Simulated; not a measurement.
Relaxed CaClF (space group P4/nmm):

```yaml
crystal:
  lattice:
    - [7.56099, 0.00000, 0.00000]
    - [0.00000, 3.78050, 0.00000]
    - [0.00000, 0.00000, 6.63536]
  atoms:
    - { symbol: Ca, position: [0.00000, 0.50000, 0.80365] }
    - { symbol: Ca, position: [0.50000, 0.50000, 0.80365] }
    - { symbol: Ca, position: [0.25000, 0.00000, 0.19635] }
    - { symbol: Ca, position: [0.75000, 0.00000, 0.19635] }
    - { symbol: Cl, position: [0.25000, 0.00000, 0.64269] }
    - { symbol: Cl, position: [0.75000, 0.00000, 0.64269] }
    - { symbol: Cl, position: [0.00000, 0.50000, 0.35731] }
    - { symbol: Cl, position: [0.50000, 0.50000, 0.35731] }
    - { symbol: F, position: [0.25000, 0.50000, 0.00000] }
    - { symbol: F, position: [0.75000, 0.50000, 0.00000] }
    - { symbol: F, position: [0.00000, 0.00000, 0.00000] }
    - { symbol: F, position: [0.50000, 0.00000, 0.00000] }
```

The atoms are displaced by Q × the pattern below (from a DFPT mode at X = (0.5, 0.0, 0.0), largest move 1; Q in Å), at fixed cell. It is one choice among 2 degenerate patterns. (q is in reciprocal vectors of the primitive cell; the cell shown is doubled to hold the pattern.)

```tsv
atom	x	y	z
Ca1	0.000	0.185	0.000
Ca2	0.000	-0.185	0.000
Ca3	0.000	-1.000	0.000
Ca4	0.000	1.000	0.000
Cl5	0.000	-0.802	0.000
Cl6	0.000	0.802	0.000
Cl7	0.000	0.148	0.000
Cl8	0.000	-0.148	0.000
F9	0.000	-0.642	0.000
F10	0.000	0.642	0.000
F11	0.000	0.118	0.000
F12	0.000	-0.118	0.000
```

These are LDA (plane waves to 420 eV, PAW, scalar-relativistic) values and carry that method's errors. k mesh 5×9×5 (Γ-centred), Fermi-Dirac smearing 0.05 eV. CaClF was relaxed with its symmetry unable to fall.

| Q (Å) | −dE/dQ from forces (eV/Å) |
|---|---|
| -0.100 | 1.078 |
| -0.083 | 0.897 |
| -0.067 | 0.717 |
| -0.050 | 0.537 |
| -0.033 | 0.358 |
| -0.017 | 0.179 |
| 0.000 | 0.000 |
| 0.017 | -0.179 |
| 0.033 | -0.358 |
| 0.050 | -0.537 |
| 0.067 | -0.717 |
| 0.083 | -0.897 |
| 0.100 | -1.078 |

Problem. What harmonic wavenumber does the curvature at Q = 0 give?

Solution. 141 cm⁻¹. E″ = 10.72 eV/Å², M = Σ mᵢ|uᵢ|² = 146.2 u, ν̃ = 521.5·√(|E″|/M).

(A displaced cell: forces are minus the slopes of the energy, force constants its curvatures, and phonons follow from these.)
